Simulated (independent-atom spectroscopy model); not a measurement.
Simulated ion backscattering from a thin film (Rutherford cross sections with L'Ecuyer screening, mean atomic weights, no energy loss or resonances); ideal resolution, and atoms about as light as the ion give no peak. Conditions: 0.3 MeV ¹H ions, scattering angle 170°.

Task: Which composition gives this spectrum?

```
energy (keV)  relative intensity
       254.5                14.1
       264.8               100.0
       274.5                64.5
       276.0                23.6
```

In this model the signal per atom, relative to the largest, is 0.298 for the peak at 254.5, 0.530 for the peak at 264.8, 0.912 for the peak at 274.5, 1.00 for the peak at 276.0.

A. Mg₂ScTi₃S₈
B. MgScTiS₄
C. Mg₂Sc₃Ti₂S₉
D. Mg₂Sc₃TiS₈

Result: D. Assignments: 254.5 Mg, 264.8 S, 274.5 Sc, 276.0 Ti. Intensity over signal per atom gives Mg 14.1/0.298 ≈ 47, S 100.0/0.530 ≈ 190, Sc 64.5/0.912 ≈ 71, Ti 23.6/1.00 ≈ 24, in the ratio 2 : 8 : 3 : 1.
